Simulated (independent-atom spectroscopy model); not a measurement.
## Ion backscattering of KP₂AuS₇

Material: KP₂AuS₇, density 2.896 g/cm³ (from a DFT-relaxed cell). Simulated ion backscattering from a thin film (Rutherford cross sections with L'Ecuyer screening, mean atomic weights, no energy loss or resonances); ideal resolution, and atoms about as light as the ion give no peak.

Conditions: 2 MeV ⁴He ions, scattering angle 170°.

| energy (keV) | assignment | relative intensity | kinematic factor | cross section (b/sr) |
| --- | --- | --- | --- | --- |
| 1194 | P | 7.1 | 0.5970 | 0.286 |
| 1215 | S | 28.3 | 0.6076 | 0.326 |
| 1330 | K | 5.8 | 0.6651 | 0.464 |
| 1845 | Au | 100.0 | 0.9225 | 8.07 |

Question: How do the shares of the listed intensity compare with the atomic fractions?

Answer: Au: 70.9 % of the intensity, 9.1 % of the atoms; S: 20.0 % of the intensity, 63.6 % of the atoms; P: 5.0 % of the intensity, 18.2 % of the atoms; K: 4.1 % of the intensity, 9.1 % of the atoms. The Rutherford cross section grows roughly as Z².
